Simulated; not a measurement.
A distorted cell of Cu3Au (Cu3Au type):

```xyz
4
Lattice="3.5239 0.0000 0.0000 0.0000 3.5239 0.0000 0.0000 0.0000 3.5239" Properties=species:S:1:pos:R:3 pbc="T T T"
Cu     0.0000     1.7620     1.7620
Cu     1.7620     1.7620     0.0000
Cu     1.7620     0.0000     1.7620
Au     0.0000     0.0000     0.0000
```

All values below come from r2SCAN (plane waves to 500 eV, PAW, scalar-relativistic). k mesh 13×13×13 (Γ-centred), Fermi-Dirac smearing 0.05 eV. The energy includes the smearing's −TS. Compression counts positive. Cu3Au is run without spin polarisation. Cu3Au was relaxed with its symmetry unable to fall. Spin-orbit coupling is left out, though Au is heavy.

Q: What is the stress tensor (GPa)?

A: 
```
   44.1      0.0      0.0
    0.0     44.1      0.0
    0.0      0.0     44.1
```
The pressure, a third of the trace, is 44.1 GPa.

Q: It is the relaxed cell scaled evenly to V/V₀ = 0.840, atoms relaxed where free. What is its energy relative to the relaxed cell?

A: 240 meV/atom.

(Under strain, the slope of the energy per volume gives the stress and its curvature an elastic modulus.)
